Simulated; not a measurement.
Method: DFT PBE, scalar-relativistic, plane waves, PAW. All cells share a 420 eV cutoff and Γ-centred k meshes spaced at most 0.3 Å⁻¹ (0.19 for metals, 2π included).

These are static lattice energies at zero pressure. The comparison covers the computed candidates alone. The k mesh leaves about 4 meV/atom of noise in metals. Spin–orbit coupling is left out. No run is spin-polarised.

4 distinct structures were compared, and only named types are asked about.

(1) Which is lower for ZrOs, the caesium chloride or the NaTl (B32) structure, and by how much?

Results:

(1) The caesium chloride structure, by 460 meV/atom. It takes 17.7 Å³/atom against 17.2.

Run times: 8 of the runs behind this (PBE cell relaxation) took 6.6 s to 7.9 min of wall time each (median 52 s), on 1 to 2 threads of various Arm Neoverse and Intel Xeon processors (where recorded). Some shared hosts; development build.
